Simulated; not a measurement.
# AcBi in the CsCl-type structure: a workflow

Computed with an electronic-structure code (plane waves, PAW, 600 eV cutoff): r²SCAN, scalar-relativistic, no spin polarisation, Γ-centred 8×8×8 mesh, 0.05 eV Gaussian smearing; PAW files: the program's generated set soft_2.

This is a trial structure made by placing the elements on a prototype's sites, so it needn't be the stable form.

The first cell:

```xyz
2
Lattice="4.2033 0.0000 0.0000 0.0000 4.2033 0.0000 0.0000 0.0000 4.2033" Properties=species:S:1:pos:R:3 pbc="T T T"
Ac    0.0000    0.0000    0.0000
Bi    2.1017    2.1017    2.1017
```

The first steps of the search for zero pressure:

```
run  level  k-mesh        kind  V (Å³/atom)  P (GPa)  gap on the mesh (eV)
  1    PBE   6×6×6  fixed cell        37.13     -0.6                 metal
  2    PBE   6×6×6  fixed cell        36.98     -0.4                 metal
```

(1) At which volume does r²SCAN reach zero pressure?

Answer:

(1) 36.55 Å³/atom, about 1.6 % under the start.

The steps that followed:

```
run   level  k-mesh        kind  V (Å³/atom)  P (GPa)  E − E(final) (meV/atom)  gap on the mesh (eV)
  3     PBE   6×6×6  fixed cell        36.61      0.0                        –                 metal
  4  r²SCAN   8×8×8  fixed cell        36.61     -0.1                      0.0                 metal
  5  r²SCAN   8×8×8  fixed cell        36.46      0.1                      0.0                 metal
  6  r²SCAN   8×8×8  fixed cell        36.55      0.0                      0.0                 metal
```

The cell is relaxed to zero pressure at this level.

The final structure (symmetry read at 0.01 Å). The structure is cubic, space group Pm-3m (No. 221). The conventional cell has a = 4.181 Å, b = 4.181 Å, c = 4.181 Å, α = 90.00°, β = 90.00°, γ = 90.00°. Ac (site symmetry m-3m) is surrounded by 8 Bi at 3.62 Å. Bi (site symmetry m-3m) has 8 Ac at 3.62 Å as nearest neighbours. (Shells end 15 % past the nearest neighbour.)

```tsv
atom	site	symmetry	x	y	z
Ac	1a	m-3m	0.0000	0.0000	0.0000
Bi	1b	m-3m	0.5000	0.5000	0.5000
```

- At the final geometry the gap, band path included, is zero (metallic).
- The equation of state gives B0 = 49 GPa and B0′ = 4.0.
- Against the elements' standard states, run alike and uncorrected, the formation energy is -0.99 eV/atom.
- The runs in the table took roughly 1.2 core-minutes.

**What lies behind the numbers.**

Formal charges Ac³⁺, Bi³⁻ balance and leave closed shells on every ion, yet the run finds no gap: the anions' valence bands overlap the cations' empty bands by 0.3 eV on the mesh. Semilocal functionals make gaps too small, by up to about 1 eV in such compounds, so the real crystal may have a narrow gap or be a semimetal.

Bader charges against formal ones: Ac +1.60 (+3), Bi −1.60 (−3). The cations give up 53 % of the formal charge; Bader charges stay under formal ones because the anions' density reaches into the cations' basins, the more so the higher the formal charge and the softer the anion.

Scalar-relativistic only: spin–orbit splittings of the heavy atoms' levels are missing.
